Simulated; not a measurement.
Start of a relaxation, Pt put at a top Ge site (TiGe$_{2}$, Fddd (No. 70), (0 1 0) face):

```
CELL_PARAMETERS angstrom
4.98596 0.00000 0.00000
-2.49298 4.25496 0.00000
0.00000 0.00000 23.36855
ATOMIC_POSITIONS crystal
Ti 0.50000 0.00000 0.36374
Ge 0.83187 0.66374 0.36374
Ge 0.16813 0.33626 0.36374
Ti 0.50000 0.50000 0.45985
Ge 0.17071 0.83045 0.45975
Ge 0.82929 0.16955 0.45975
Ti 0.00000 0.00000 0.55112
Ge 0.34649 0.66691 0.55959
Ge 0.65351 0.33309 0.55959
Pt 0.34649 0.66691 0.66914
```

All numbers below come from an electronic-structure code, DFT PBE+D3(BJ), scalar-relativistic, plane waves, PAW. Cutoff 420 eV; k points 7×7×1 on the computed 10-atom cell (Γ-centred); Gaussian smearing, width 0.10 eV; no spin polarisation. The cell repeats along c with a dipole correction in the vacuum.

Atoms 1, 2, 3 (counted from 1) are held. The cell is fixed. Force threshold 0.03 eV/Å.

(1) Where does it end?

The end is the local minimum or symmetric point that this start leads to. The slab is only 4.4 Å thick, so the energy isn't converged with thickness.

Spin–orbit coupling is left out, which can shift energies with elements as heavy as these.

## Answers

(1) The energy falls by 2.587 eV in 14 steps, to:

```xyz
10
Lattice="4.9860 0.0000 0.0000 -2.4930 4.2550 0.0000 0.0000 0.0000 23.3685" Properties=species:S:1:pos:R:3 pbc="T T T"
Ti    2.4930    0.0000    8.5000
Ge    2.4930    2.8242    8.5000
Ge    0.0000    1.4308    8.5000
Ti    1.2255    2.1218   10.8264
Ge   -1.2653    3.5621   10.6918
Ge    3.7290    0.6948   10.6913
Ti   -0.0222    0.0217   12.8847
Ge   -0.1803    2.8186   13.0624
Ge    2.5012    1.2972   13.1021
Pt    1.5928    2.8585   14.7454
```

Cost: 1 run of about 25 core-minutes, on AMD EPYC 7R43 (Zen 3) (shared hosts).